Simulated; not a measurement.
## RuS2: Ru-101 NMR of the central transition

Cell: a COD entry, taken as it stands.

Space group Pa-3 (No. 205); a = 5.6106 Å.

| site | Wyckoff | site symmetry | x | y | z |
| --- | --- | --- | --- | --- | --- |
| Ru | 4a | .-3. | 0.0000 | 0.0000 | 0.0000 |
| S | 8c | .3. | 0.3883 | 0.3883 | 0.3883 |

One atom of each set is listed.

Computed with an electronic-structure code: DFT, PBE, plane waves and PAW, scalar-relativistic, collinear spin, 420 eV cutoff, Γ-centred 5×5×5 k-points, Fermi–Dirac smearing 0.02 eV. Start moments as typed (μB): 2 on each Ru, none on the rest.

Ru-101 has I = 5/2 and Q = 457.0 mb (Pyykkö 2018); at 14.1 T its Larmor frequency is ν₀ = 31.0 MHz (from the bare nuclear moment; shielding lowers the observed one by a per cent or two). Only the quadrupole interaction is simulated: positions count from each site's isotropic chemical shift, and shift anisotropy, dipolar and J coupling are left out.

Simulated pattern of one Ru site (static powder, Gaussian broadening 100 kHz):

```json
{"offset (kHz)": "-1872.8", "height": "0"}
{"offset (kHz)": "-1776.0", "height": "22"}
{"offset (kHz)": "-1679.3", "height": "100"}
{"offset (kHz)": "-1582.6", "height": "71"}
{"offset (kHz)": "-1485.9", "height": "51"}
{"offset (kHz)": "-1389.2", "height": "42"}
{"offset (kHz)": "-1292.4", "height": "37"}
{"offset (kHz)": "-1195.7", "height": "34"}
{"offset (kHz)": "-1099.0", "height": "32"}
{"offset (kHz)": "-1002.3", "height": "30"}
{"offset (kHz)": "-905.5", "height": "29"}
{"offset (kHz)": "-808.8", "height": "28"}
{"offset (kHz)": "-712.1", "height": "27"}
{"offset (kHz)": "-615.4", "height": "26"}
{"offset (kHz)": "-518.6", "height": "26"}
{"offset (kHz)": "-421.9", "height": "26"}
{"offset (kHz)": "-325.2", "height": "25"}
{"offset (kHz)": "-228.5", "height": "25"}
{"offset (kHz)": "-131.8", "height": "25"}
{"offset (kHz)": "-35.0", "height": "24"}
{"offset (kHz)": "61.7", "height": "20"}
{"offset (kHz)": "158.4", "height": "20"}
{"offset (kHz)": "255.1", "height": "21"}
{"offset (kHz)": "351.9", "height": "22"}
{"offset (kHz)": "448.6", "height": "24"}
{"offset (kHz)": "545.3", "height": "26"}
{"offset (kHz)": "642.0", "height": "30"}
{"offset (kHz)": "738.8", "height": "35"}
{"offset (kHz)": "835.5", "height": "50"}
{"offset (kHz)": "932.2", "height": "71"}
{"offset (kHz)": "1028.9", "height": "16"}
{"offset (kHz)": "1125.6", "height": "0"}
```

Task: Which |C_Q| and η does the pattern imply?

Result: The pattern spans 2668 kHz before broadening and its centre of gravity is at -512 kHz, which fixes P_Q; the places of the horns and steps fix η. That gives P_Q = 51.4 MHz, |C_Q| = 51.4 MHz and η = 0.00. The sign of C_Q can't be read from the pattern.

An axis of threefold or higher order runs through Ru, so V_zz lies along it and η is zero.

With ν_Q/ν₀ up to 0.25, terms beyond second order are no longer negligible.

The largest force is 0.3 eV/Å, so the atoms aren't at the calculated equilibrium and relaxing them would move these values. Without spin–orbit coupling (the program notes it for Ru) the gradients can shift by some per cent, and by up to a factor of two, as the program warns. With these PAW files V_zz is typically within 2 to 3 % of all-electron values, but misses above 10 % occur on Ru. The start moments die out, and the run ends without spin.

The run took 68 s of wall time (67 s of CPU time) and 0.61 GiB at its peak, on 1 thread of Arm Neoverse N1 (aarch64; 36 cores open to the job, memory cap 3.0 GiB, no GPU), a shared host with a load of 0.9 a core.
